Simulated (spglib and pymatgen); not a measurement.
K2PtC2: a form to analyse

```
CELL_PARAMETERS angstrom
      5.13834     0.00000     0.00000
     -2.56917     4.44993     0.00000
      0.00000     0.00000     5.19454
ATOMIC_POSITIONS crystal
  K  0.33333 0.66667 0.77824
  K  0.66667 0.33333 0.22176
  Pt 0.00000 0.00000 0.50000
  C  0.00000 0.00000 0.87789
  C  0.00000 0.00000 0.12211
```

### Question
Compute the reciprocal basis b1, b2, b3 (a_i·b_j = 2π δ_ij).

### Answer
rows in 1/Å:
```
1.2228  0.7060  0.0000
0.0000  1.4120  0.0000
0.0000  0.0000  1.2096
```

Zone volume 2.088 Å⁻³.

### Question
Reduce the Γ-centred 5×5×5 Monkhorst–Pack mesh by symmetry and time reversal: how many points are left?

### Answer
19 of 125.

Coordinates from mp-976876 of the Materials Project (computed, not measured). By spglib and pymatgen, symprec 0.01 Å.
